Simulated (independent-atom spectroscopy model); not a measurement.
# X-ray reflectivity of Be / MgF₂ / MgO

Model calculation of the specular X-ray reflectivity by Parratt recursion with Névot-Croce roughness and Henke factors; no beam divergence or background; θ is the grazing angle of incidence, not 2θ. Photon energy 6930.3 eV; layers from the top.

| layer | density (g/cm³) | thickness (nm) | roughness of its top (nm) |
| --- | --- | --- | --- |
| Be | 1.8 | 2.14 | 0.25 |
| MgF₂ | 3.12 | 35.9 | 0.37 |
| MgO | 3.58 | substrate | 0.55 |

(θ (°), log₁₀ R): (0.080, 0.00), (0.110, 0.00), (0.140, 0.00), (0.170, -0.01), (0.200, -0.01), (0.230, -0.01), (0.260, -0.02), (0.290, -0.05), (0.320, -0.26), (0.350, -1.30), (0.380, -1.34), (0.410, -1.38), (0.440, -1.92), (0.470, -2.08), (0.500, -1.93), (0.530, -2.16), (0.560, -2.65), (0.590, -2.60), (0.620, -2.49), (0.650, -2.71), (0.680, -3.19), (0.710, -3.17), (0.740, -2.99), (0.770, -3.15), (0.800, -3.65), (0.830, -3.81), (0.860, -3.52), (0.890, -3.58), (0.920, -4.04), (0.950, -4.63), (0.980, -4.14), (1.010, -4.06), (1.040, -4.44), (1.070, -5.83), (1.100, -4.92), (1.130, -4.65), (1.160, -4.97), (1.190, -6.03), (1.220, -5.24), (1.250, -5.08), (1.280, -5.69), (1.310, -5.93), (1.340, -5.03), (1.370, -4.92), (1.400, -5.30), (1.430, -5.68), (1.460, -4.99), (1.490, -4.77), (1.520, -4.90), (1.550, -5.24), (1.580, -5.03), (1.610, -4.75), (1.640, -4.74), (1.670, -4.96), (1.700, -5.05), (1.730, -4.82), (1.760, -4.72), (1.790, -4.81), (1.820, -4.99), (1.850, -4.93)

The reflectivity stays below one half from 0.35° on. Away from its ends the grid shows 12 minima deeper than 0.02 in log₁₀ R, and log₁₀ R is -4.9 at 1.85°.
